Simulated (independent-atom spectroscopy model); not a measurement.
## H₅PbCBr₃N₂: electron backscattering and penetration

Material: H₅PbCBr₃N₂, density 3.585 g/cm³ (from a DFT-relaxed cell). Monte Carlo simulation with 6000 electron tracks, free-atom Dirac elastic cross sections and the Joy-Luo stopping power; no straggling, secondaries or channelling.

Input settings:

```yaml
task: "sem"
elements: ["H", "Pb", "C", "Br", "N"]
counts: [5, 1, 1, 3, 2]
density: 3.585   # g/cm^3
beam_energy: [20, 25, 30]   # keV
tilt: 60   # deg
```

Beam tilt 60° from the normal.

```csv
beam (keV),backscatter coefficient,mean exit energy / beam energy,depth holding 99 % of tracks (nm),median deposition depth (nm),radius holding 90 % of exits (nm)
20,0.55,0.80,2300,620,1400
25,0.56,0.80,3500,900,2000
30,0.57,0.81,4500,1200,2600
```

Run: 1.5 s of CPU time on 1 thread of Intel(R) Xeon(R) Processor @ 2.60GHz (shared host), peak memory 0.87 GiB.
